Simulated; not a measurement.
K₃IO (anti-perovskite, Pm-3m), LDA (plane waves, PAW), all energies at zero smearing, with the estimated change up to a 700 eV cutoff added, with one set of potentials and settings (totals compare only within such a set). Cell of 5 atoms (3 K, 1 I, 1 O): -12403.969 eV.

| element | reference phase | E (eV/atom) |
|---|---|---|
| K | R-3m, 3 atoms in the cell | -1496.2508 |
| I | Cmce, 4 atoms in the cell | -7355.8618 |
| O | C2/m, 4 atoms in the cell, spin-polarised | -552.6518 |

Formation energy per atom, worked out: (-12403.969 − 3×(-1496.2508) − 1×(-7355.8618) − 1×(-552.6518))/5 = -1.341 eV/atom (-129 kJ per mol of atoms), at 0 K, without zero-point energy or fitted corrections.

The workflow started from a Materials Project entry (that database holds measured and hypothetical structures alike); the Crystallography Open Database files this formula in space group No. 221, but the cells were not matched. Whether it is the stable phase at ambient conditions was not checked. The LDA relaxation kept the symmetry of its start; phonons on a q-mesh show no instability. The references are the lowest solids computed at this level, not always the standard phases (solids in place of the gases). Scalar-relativistic: spin–orbit coupling is off unless named, which matters more the heavier the elements.

Potentials: the later of the program's two PAW sets.
